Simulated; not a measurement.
input.yaml:

```yaml
crystal:
  lattice:
    - [4.1901682204, 1.0e-10, 0.0]
    - [-2.0950841103, 3.628792125, 0.0]
    - [0.0, 0.0, 4.5126310007]
  atoms:
    - { symbol: Pa, position: [0.0, 0.0, 0.0], spin: 0.81 }
    - { symbol: Pd, position: [0.6666666667, 0.3333333333, 0.5] }
    - { symbol: Si, position: [0.3333333333, 0.6666666667, 0.5] }
basis:
  ecutwfc: 420
  ecutrho_ratio: 4
kpoints:
  mp_grid: { grid: [6, 6, 4] }
hamiltonian:
  xc: pbesol
scf:
  occupations: { method: gaussian, width: 0.05 }
  lower_state_search: "off"
output:
  forces: true
  stress: true
  eigenvalues: true
  populations: true
magnetization:
  spin_polarized: true
relax:
  f_tol: 0.04
  max_steps: 40
  cell: { stress_tol: 0.4, fix: [volume] }
checkpoint:
  read: start.run
```

Launched as:
```sh
dft run input.yaml --threads 4 --pin off --max-ram 4096MiB --backend cpu --events-out ev --progress --plain --runs-dir out
```

The folder start.run holds the converged state of an earlier run on the same cell; the run starts from that state's density and uses only the symmetry operations that the state has.

The structure was built from a prototype; whether the compound forms in it isn't claimed.

**Question.** What will the run give?

**Answer.** Energy lowered by 71.6 meV/atom, pressure -18.6 GPa, gap on the mesh zero (metallic), site spin moments Pa 0.22 μB (PBEsol, scalar-relativistic).

Output, machine lines left out:

```
band count auto-derived: 27 (N_el = 35.0; filled up to band 18; 22 by the electrons, moments and atoms)
Pseudopotentials: kind: paw
Pseudopotential: Pa, paw, valence charge 13, recommended cutoff 420 eV (normal), Pa.paw
Pseudopotential: Pd, paw, valence charge 18, recommended cutoff 420 eV (normal), Pd.paw
Pseudopotential: Si, paw, valence charge 4, recommended cutoff 420 eV (normal), Si.paw
Crystal: 3 atoms, lattice volume = 68.616 Å³
Basis set: ecut = 420 eV, 1317 PW (Γ), exchange–correlation on 60×60×64 points (8 copies of the dense FFT grid, shifted against one another)
Bands: 27, of which v1, the nominal top of the filled ones, is band 18 counted from 1 (17 counted from 0)
Symmetry: 12 space group operations
Space group: P-6m2 (ITA 187), of the structure as read, at distance tolerance 4.1e-5 Å
Magnetic group: BNS 187.209 (UNI 1439), of the structure as read, at distance tolerance 4.1e-5 Å
k-points: 21 of 144 (time reversal used)
Initial density: read from a saved state, or passed on in memory by an earlier SCF of this step, an earlier step, the calling program or the single point that the run made first
Starting moments: Σ|m| = 0.81 μB on 1 of 3 sites; this step starts from the density that it was given
Initial wavefunctions: pseudopotential atomic-orbital guess
Functional: x = pbesol(κ = 0.804, μ = 0.12346), c = pbesol(β = 0.046)
iter 1 solved again at ethr=2.99e-7 eV; its pass at ethr=3.10e-3 eV (dr2=1.05e-4 eV) is discarded
```

SCF trace (energy estimate counted from the last row; the run made several SCF loops, for ionic steps, more bands or searches for a lower state, numbered loop.iteration):
```tsv
iteration	ΔE (eV)	density residual (eV)	M (μB)
1.1	0.215	4.47e-10	1.064
1.2	0.215	2.21e-10	1.064
1.3	0.215	6.60e-11	1.064
2.1	0.063	1.05e-2	0.835
2.2	0.063	4.74e-3	0.803
2.3	0.058	1.76e-2	0.753
2.4	0.059	1.08e-3	0.737
2.5	0.059	6.86e-5	0.730
2.6	0.059	1.36e-5	0.724
2.7	0.059	9.41e-7	0.715
2.8	0.059	1.27e-7	0.712
2.9	0.059	9.42e-9	0.711
2.10	0.059	7.05e-10	0.711
…	…	…	…
5.4	0.000	9.54e-9	0.252
5.5	0.000	7.34e-10	0.252
5.6	0.000	3.40e-11	0.252
5.7	0.000	2.60e-11	0.252
```

```
SCF converged after 7 iterations
Magnetization: 0.2518 μB (17.6259 up, 17.3741 down)
Absolute magnetization: 0.2888 μB (∫|ρ↑−ρ↓|, with the PAW one-centre terms)
Per-site moments (μB) at R_I (Å): [(0.21586, 1.34608), (-0.00929, 1.04573), (-0.00679, 1.04573)]
Free energy (F): -20996.470472 eV
E sigma→0 (E₀):  -20996.467864 eV
Entropy (-TS):   -0.005217 eV (-1.739 meV/atom)
Fermi energy:    13.275681 eV
--- Per-component energies (eV) ---
  E_band       = -267.920080
  E_kinetic    = 790.613221
  E_local      = -3256.520922  (includes V_loc(G=0)·N_el)
  E_nonlocal   = 435.202139
  E_hartree    = 1314.373283
  E_xc         = -451.933671
  E_vxc        = -430.882946  (∫ρ·V_xc dr)
  E_paw        = -16464.389248  (= ΣΔE_a)
  E_vpaw       = -435.078517  (= ΣTr[D̂ρ^β])
  E_aug_tail   = 0.000211  (compensation charges beyond the density's cutoff)
  E_ewald      = -3364.302115
  E_core_change = 0.491847  (= ΣΔE_core)
  E_smearing   = -0.005217  (= −TS)
--- Forces (eV/Å), atoms counted from 1 ---
  atom   1  Pa     0.00000000     0.00000000     0.00000000
  atom   2  Pd     0.00000000     0.00000000     0.00000000
  atom   3  Si     0.00000000     0.00000000     0.00000000
--- Stress (GPa, compression-positive) ---
      -18.535758       0.000000       0.000000
        0.000000     -18.535758       0.000000
        0.000000       0.000000     -18.739639
  P = ⅓ Tr σ = -18.6037 GPa (-186.037 kbar)
--- Band table (eV; the first three rows and the last of 42) ---
  k-point 0 ↑: bands = ["-71.5982", "-37.3583", "-37.3583", "-37.2591", "-29.2964", "-5.5258", "-5.5148", "-5.5148", "4.3242", "8.9685", "8.9685", "9.3159", "10.0290", "10.0290", "12.6166", "12.8007", "12.9290", "12.9290", "13.7259", "13.7259", "13.8212", "13.8212", "13.9301", "13.9554", "15.2109", "16.0866", "16.3734"]
  k-point 1 ↑: bands = ["-71.5982", "-37.3583", "-37.3583", "-37.2599", "-29.2915", "-5.7216", "-5.4977", "-5.4977", "4.9600", "8.8308", "8.8308", "9.4516", "9.9536", "9.9536", "11.5063", "13.0080", "13.0080", "13.0334", "13.7055", "13.7681", "13.7681", "13.9587", "14.1850", "14.1850", "15.2745", "15.5308", "15.5308"]
  k-point 2 ↑: bands = ["-71.5982", "-37.3582", "-37.3582", "-37.2606", "-29.2866", "-5.9055", "-5.4804", "-5.4804", "5.7896", "8.7308", "8.7308", "9.1228", "9.8122", "9.8122", "10.7703", "13.0676", "13.0676", "13.1720", "13.5754", "13.8580", "13.8580", "13.9619", "14.7922", "14.7922", "15.2445", "15.2445", "16.6053"]
  k-point 20 ↓: bands = ["-71.6065", "-37.3667", "-37.3666", "-37.2700", "-29.1602", "-5.7044", "-5.5599", "-5.5342", "5.8721", "8.7796", "9.7078", "9.7569", "9.8700", "10.4801", "10.8217", "12.0429", "12.1812", "13.2882", "13.6310", "13.6730", "13.6896", "13.9630", "13.9659", "13.9740", "14.0732", "17.0480", "17.5573"]
--- Relaxed structure (4 steps of the walk, 4 accepted, 1 SCFs on fresh bases) ---
  F+E_penalty+E_count = -20996.47047220 eV   max|allowed force component| = 2.560e-16 eV/Å   (the final SCF, on the basis selected at the relaxed cell)
  cell:  # Å, volume = 68.6157 Å³
    - [4.39094, 0.00000, 0.0]
    - [-2.19547, 3.80267, 0.0]
    - [0.0, 0.0, 4.10939]
  atoms:
    - { symbol: Pa, position: [0.00000, 0.00000, 0.0] }
    - { symbol: Pd, position: [0.66667, 0.33333, 0.5] }
    - { symbol: Si, position: [0.33333, 0.66667, 0.5] }
--- Löwdin populations: 3 sites ---
  site symbol       q [e]    m [muB]
     0     Pa     13.2379     0.2806
     1     Pd     17.1143    -0.0100
     2     Si      4.4315    -0.0210
```

Run time: 16 s on 4 threads of Arm Neoverse V1 (shared host), peak memory 0.46 GiB.

Spin–orbit coupling, which matters for such heavy elements, is left out. Site moments are of spin, integrated over atomic spheres. The k-mesh is coarse, so small energy differences aren't converged.
